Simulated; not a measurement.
LaTeCl in space group P4/nmm (No. 129; La on 2c, Te on 2c, Cl on 2a) at seven volumes, plane-wave PAW r²SCAN, shape and atoms relaxed at each. One row is withheld.

```tsv
V (Å³/atom)	P (GPa)	gap on the k-mesh (eV)
26.240	6.86	0.66
27.105	4.20	0.78
27.970	1.93	0.88
28.835	0.00	0.98
29.700	?	?
30.565	-3.05	1.14
31.430	-4.25	1.21
```

**Question.** Fit the shown pressures and predict the withheld one.

**Answer.** Third-order Birch–Murnaghan: P = (3/2)B₀(x^(7/2) − x^(5/2))[1 + (3/4)(B′ − 4)(x − 1)] with x = (V₀/V)^(2/3). Least squares on the six rows gives V₀ = 28.835 Å³/atom, B₀ = 59.35 GPa, B′ = 4.30. At V = 29.700, x = 0.9805 and P = -1.65 GPa. The run itself gave -1.65 GPa.

**Question.** Do the same for the gap.

**Answer.** A parabola in y = ln(V/V₀) gives E_g = 0.98 + (3.0)y + (-4)y² eV; at y = 0.0296 that is 1.06 eV. The run gave 1.06 eV.

The first step of the workflow began from a Materials Project structure, measured or hypothetical; the Crystallography Open Database copy checked does not list it. Its standing as an ambient phase is unchecked. The r²SCAN relaxation kept the symmetry of its start; its stability against distortions is not shown here. Spin–orbit coupling is left out wherever it is not named.

Potentials: the later of the program's two PAW sets.
